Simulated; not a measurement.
**ErZn and its competing phases**

Computed with DFT PBE, scalar-relativistic, plane waves, PAW, and for the lanthanide a 4f-in-core norm-conserving potential. No spin polarisation.

The zero of energy is the elements' standard structures at the same level; no fitted shifts are applied.

These are static total energies at zero pressure.

The competitors are the elements and 7 reference phases of this chemical system (from databases or known types: Er2Zn17, Er6Zn23, ErZn, ErZn12, ErZn2, ErZn3, ErZn5), relaxed at the same level; other known phases may be missing.

The candidate was reached from: NdTm type (P-6m2).

```cif
data_structure
_symmetry_space_group_name_H-M 'P 1'
_symmetry_Int_Tables_number 1
_cell_length_a 3.4731
_cell_length_b 3.4731
_cell_length_c 4.5656
_cell_angle_alpha 90.000
_cell_angle_beta 90.000
_cell_angle_gamma 120.000
_cell_volume 47.69
loop_
_atom_site_label
_atom_site_type_symbol
_atom_site_fract_x
_atom_site_fract_y
_atom_site_fract_z
_atom_site_occupancy
Er1 Er 0.66667 0.33333 0.50000 1
Zn1 Zn 0.33333 0.66667 0.00000 1
```

Question: Is it stable, and against what?

Answer: Not the lowest form: another structure of the same formula lies lower. Its formation energy is -0.069 eV/atom. The lowest competing phase at this composition is this:

```csv
phase,space group,source,share of atoms,ΔE_f (eV/atom)
ErZn,Pm-3m (No. 221),Materials Project,1.0000,-0.372
```

The candidate lies 0.30 eV/atom above this phase. The candidate matches no cell in the subsets of the Crystallography Open Database and the Materials Project at hand. A phase this far over the hull is unlikely to be made.

The lanthanide is trivalent by construction, without f bands, f moments or other valences. The reference runs of the other elements, and any phases without the lanthanide, used 420 eV, which shifts energies against them by under 10 meV/atom. The lanthanide's reference is the lowest of its hcp, dhcp and fcc cells.
